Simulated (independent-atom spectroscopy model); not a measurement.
## Rb₂LiLaCl₆: ion backscattering

Material: Rb₂LiLaCl₆, density 2.848 g/cm³ (from a DFT-relaxed cell). Calculated for a thin film: kinematic factor at the mean atomic weight, Rutherford cross section in the laboratory frame with L'Ecuyer screening, area = atoms × cross section. Energy loss, isotope splitting and nuclear resonances are left out, resolution is ideal, and atoms about as light as the ion give no peak.

Conditions: 2 MeV ⁴He ions, scattering angle 170°.

```
energy (keV)  assignment  relative intensity  kinematic factor  cross section (b/sr)
         147          Li                0.13            0.0733               0.00533
        1275          Cl                52.6            0.6375                 0.370
        1660          Rb                84.4            0.8302                  1.78
        1784          La               100.0            0.8919                  4.22
```
